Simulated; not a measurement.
Here is the system:

Zr4Co7Ge6:
```
Zr4Co7Ge6
1.0
   -3.91272     3.91272     3.91272
    3.91272    -3.91272     3.91272
    3.91272     3.91272    -3.91272
Zr Co Ge
4 7 6
Direct
  0.00000   0.50000   0.00000
  0.50000   0.50000   0.50000
  0.50000   0.00000   0.00000
  0.00000   0.00000   0.50000
  0.00000   0.00000   0.00000
  0.75000   0.25000   0.50000
  0.25000   0.75000   0.50000
  0.50000   0.75000   0.25000
  0.50000   0.25000   0.75000
  0.25000   0.50000   0.75000
  0.75000   0.50000   0.25000
  0.31999   0.00000   0.31999
  0.68001   0.00000   0.68001
  0.00000   0.68001   0.68001
  0.00000   0.31999   0.31999
  0.31999   0.31999   0.00000
  0.68001   0.68001   0.00000
```

This is the r²SCAN-relaxed structure.

Q: All from the unnamed program at the r²SCAN level (PAW), unless another level is named. Estimate the electronic character.

A: metallic (no gap).

Q: Predict the density of states at the Fermi level.

A: 0.55 states/eV per atom (mean over ±0.08 eV).

Q: Next, the formation energy from the elements (no fitted shifts)?

A: -0.53 eV/atom.

Space group Im-3m. The workflow started from a Materials Project entry (that database holds measured and hypothetical structures alike); the Crystallography Open Database copy checked does not list it. Its standing as an ambient phase is unchecked. The r²SCAN relaxation kept the symmetry of its start; its stability against distortions is not shown here. The run is not spin-polarised. The references are the lowest solids computed at this level, not always the standard phases. Spin–orbit coupling is left out wherever it is not named.

Potentials: the later of the program's two PAW sets.
